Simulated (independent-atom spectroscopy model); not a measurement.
## X-ray reflectivity of Si₃N₄ / CaF₂ / NiO / Co / SiO₂

Model calculation of the specular X-ray reflectivity by Parratt recursion with Névot-Croce roughness and Henke factors; no beam divergence or background; θ is the grazing angle of incidence, not 2θ. Photon energy 8047.8 eV; layers from the top.

| layer | density (g/cm³) | thickness (nm) | roughness of its top (nm) |
| --- | --- | --- | --- |
| Si₃N₄ | 2.85 | 16.3 | 0.67 |
| CaF₂ | 2.94 | 4.22 | 0.71 |
| NiO | 6.16 | 2.95 | 0.67 |
| Co | 8.87 | 1.71 | 0.57 |
| SiO₂ | 2.2 | substrate | 0.45 |

```csv
θ (°),log₁₀ R
0.09,-0.01
0.13,-0.01
0.17,-0.01
0.21,-0.02
0.25,-0.08
0.29,-0.86
0.33,-0.60
0.37,-0.68
0.41,-1.24
0.45,-1.32
0.49,-1.14
0.53,-1.33
0.57,-1.82
0.61,-1.91
0.65,-1.74
0.69,-1.88
0.73,-2.36
0.77,-2.67
0.81,-2.42
0.85,-2.48
0.89,-2.94
0.93,-3.51
0.97,-3.04
1.01,-2.98
1.05,-3.36
1.09,-3.77
1.13,-3.31
1.17,-3.18
1.21,-3.39
1.25,-3.72
1.29,-3.54
1.33,-3.37
1.37,-3.46
1.41,-3.76
1.45,-3.87
1.49,-3.71
1.53,-3.71
1.57,-3.94
1.61,-4.24
1.65,-4.20
1.69,-4.13
1.73,-4.29
1.77,-4.66
1.81,-4.83
1.85,-4.69
1.89,-4.76
1.93,-5.12
1.97,-5.42
2.01,-5.18
2.05,-5.14
```

The reflectivity stays below one half from 0.29° on. Away from its ends the grid shows 11 minima deeper than 0.02 in log₁₀ R, and log₁₀ R is -5.1 at 2.05°.
